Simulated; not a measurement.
Method: PBEsol, scalar-relativistic; no spin polarisation; PAW, 600 eV, Γ-centred 8×8×8 mesh, 0.05 eV Gaussian smearing; PAW files: the program's generated set soft_2.

A crystal of composition XRuSi, relaxed at this level of theory, gives this pattern between 10° and 80°.

Cu Kα1 powder pattern (kinematic, no thermal factors).
```json
{"2θ (°)": "19.36", "relative intensity": "4"}
{"2θ (°)": "24.88", "relative intensity": "29"}
{"2θ (°)": "31.71", "relative intensity": "100"}
{"2θ (°)": "39.29", "relative intensity": "14"}
{"2θ (°)": "43.81", "relative intensity": "30"}
{"2θ (°)": "47.07", "relative intensity": "11"}
{"2θ (°)": "48.31", "relative intensity": "3"}
{"2θ (°)": "51.03", "relative intensity": "5"}
{"2θ (°)": "55.08", "relative intensity": "21"}
{"2θ (°)": "60.29", "relative intensity": "23"}
{"2θ (°)": "66.25", "relative intensity": "4"}
{"2θ (°)": "66.51", "relative intensity": "12"}
{"2θ (°)": "69.48", "relative intensity": "4"}
{"2θ (°)": "72.90", "relative intensity": "19"}
```

**Question.** Which lattice and cell does the pattern come from?

**Answer.** Hexagonal, space group P-6m2 (No. 187), a = 4.130 Å, b = 4.130 Å, c = 4.582 Å, α = 90.00°, β = 90.00°, γ = 120.00°. The line positions fix the lattice at most, not the space group, and lines under 1 % of the strongest aren't listed; this is the group of the computed cell.

The calculation on XRuSi, where X is one element, gave:

```
Band gap                                              : zero (metallic)
Density of states at the Fermi level                  : 1.1 states/(eV·atom)
f electrons (orthogonalised atomic orbitals)          : X 0.51
Formation energy from the elements (0 K, uncorrected) : -0.51 eV/atom
Bulk modulus (Birch–Murnaghan)                        : 96 GPa
```

Sites: X on 1a, Ru on 1f, Si on 1d.

**Question.** Which element is X?
A. Fr
B. Pa
C. Ac
D. Ra

**Answer.** C. X is Ac, so the compound is AcRuSi.

This is a trial structure made by placing the elements on a prototype's sites, so it needn't be the stable form.

These numbers lack spin–orbit coupling. The cell is a metal with an odd number of electrons, and spin polarisation wasn't tried.

Wall time of the runs with 3 atoms in the input, where recorded: PBEsol fixed-volume relaxation (4 runs), 33 to 39 s each; PBEsol single point, 46 s. They ran on 4 threads (processor not recorded). Launch command: `dft run input.yaml --threads 4 --pin off --max-ram 4096MiB --backend cpu --events-out ev --progress --plain --runs-dir out`. Each time covers all that its run computed. The program was a development build.
